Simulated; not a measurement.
Q: Name crystals whose computed values (DFT-LDA with PAW potentials) fall in these windows: highest Γ mode, no LO–TO term (cm⁻¹) 560 to 790; B₀ by P(V) fit (GPa) 120 to 150.

A: 

```
crystal                                              highest Γ mode, no LO–TO term (cm⁻¹)  B₀ by P(V) fit (GPa)
---------------------------------------------------  ------------------------------------  --------------------
CdGaO3, P4mm (Ga on 1b, Cd on 1a, O on 2c, O on 1b)                                   678                   132
BAs, wurtzite                                                                         714                   147
Ti2C, R-3m (Ti on 6c, C on 3b)                                                        665                   149
TaF3, ReO3 type                                                                       580                   127
MgO, P3m1 (Pearson symbol hP12)                                                       680                   128
```
Others may fit too.

Typed or built starts, not in the databases checked: CdGaO3, P4mm (Ga on 1b, Cd on 1a, O on 2c, O on 1b). Not the usual ambient phase: BAs, wurtzite; MgO, P3m1 (Pearson symbol hP12). Standing as an ambient phase not checked: Ti2C, R-3m (Ti on 6c, C on 3b); TaF3, ReO3 type. Unstable at this level: TaF3, ReO3 type. All cells were relaxed under the symmetry of their starts (and spin orders); stability against distortions was not tested throughout. Rows with no word on spin ran without spin polarisation. Spin–orbit coupling is left out wherever it is not named.

Potentials: the later of the program's two PAW sets.
